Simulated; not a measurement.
B:
Space group R-3m, hexagonal axes (No. 166); a = b = 4.876 Å, c = 12.499 Å, α = β = 90.00°, γ = 120.00°

```csv
atom,site,symmetry,x,y,z
B,18h,.m,0.2379,0.1189,0.1083
B,18h,.m,0.1973,0.3945,0.0243
```
(The calculation used a cell of 12 atoms; values per cell refer to that cell.)

Relaxed at zero pressure with plane-wave PAW PBEsol.

Task: The volume is lowered by 9 % and shape and atoms relax at that volume. What pressure results, and how do the axes share the change?

Result: 24.5 GPa; a -3.2 %, b -3.2 %, c -2.9 %; the energy rises by 46 meV/atom.

Task: The gap sampled on the k-mesh is 1.36 eV before. And after?

Result: 0.90 eV.

Task: Give the new structure.

Result: 
Space group R-3m, hexagonal axes (No. 166); a = 4.7206 Å, b = 4.7206 Å, c = 12.1362 Å, α = 90.00°, β = 90.00°, γ = 120.00°

| atom | site | symmetry | x | y | z |
|---|---|---|---|---|---|
| B | 18h | .m | 0.2400 | 0.1200 | 0.1081 |
| B | 18h | .m | 0.1996 | 0.3992 | 0.0250 |

The phase is kept; no other phase was compared at this pressure.

Symmetry was held in the PBEsol relaxation.

Potentials: the earlier of the program's two PAW sets. The files were generated under PBE; for other functionals the program regenerates the frozen cores, and for LDA and PBEsol the local potential too.
